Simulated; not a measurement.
An input:

Input:
```yaml
crystal:
  lattice:
    - [1.4268789511, 0.8238089465, 5.9674776881]
    - [-1.4268789511, 0.8238089465, 5.9674776881]
    - [0.0, -1.6476178931, 5.9674776881]
  atoms:
    - { symbol: Co, position: [0.5, 0.5, 0.5] }
    - { symbol: Pt, position: [0.0, 0.0, 0.0] }
    - { symbol: O, position: [0.8876666313, 0.8876666313, 0.8876666313] }
    - { symbol: O, position: [0.1123333687, 0.1123333687, 0.1123333687] }
kpoints:
  mp_grid: { grid: [17, 17, 17] }
  band_path:
    path:
      - [[0.0, 0.0, 0.0], [0.5, 0.5, 0.5], [0.8206281733, 0.1793718267, 0.5]]  # Γ-T-H_2
      - [[0.5, -0.1793718267, 0.1793718267], [0.5, 0.0, 0.0], [0.0, 0.0, 0.0], [0.3396859134, -0.3396859134, 0.0]]  # H_0-L-Γ-S_0
      - [[0.6603140866, 0.0, 0.3396859134], [0.5, 0.0, 0.5], [0.0, 0.0, 0.0]]  # S_2-F-Γ
    npoints: 16
basis: { xc_grid: 2 }
hamiltonian:
  xc: pbe
  pseudopotentials: { paw: { folder: ./paw }, kind: paw }
scf:
  n_extra_bands: 8
  convergence: { dr2_threshold: 0.0000000001 }
  occupations: { method: gaussian, width: 0.05 }
checkpoint: { write: metal.run }
output:
  forces: true
  stress: true
  eigenvalues: true
  cutoff_correction: 700 eV
  dos:
    e_range: [-15.0, 12.0]
    de: 0.05
    nscf_kmesh: { grid: [25, 25, 25] }
    projected: { site_lists: { cell: [Co, O, Pt] } }
```

Q: How many symmetry operations and irreducible k-points will the run report?

A: 12 operations, 489 of 4913 k-points.

Q: With a cutoff of 420 eV, how many plane waves at Γ?

A: 835.

It took around 4 core-minutes (rough) on shared server cores.

Space group R-3m. Symmetry was held in the PBE relaxation. The run is not spin-polarised. No Hubbard U is applied. Without spin polarisation and U, an open-shell compound can come out a false metal. Scalar-relativistic: spin–orbit coupling is off unless named, which matters more the heavier the elements.

Potentials: the earlier of the program's two PAW sets.

The program is a plane-wave DFT code.
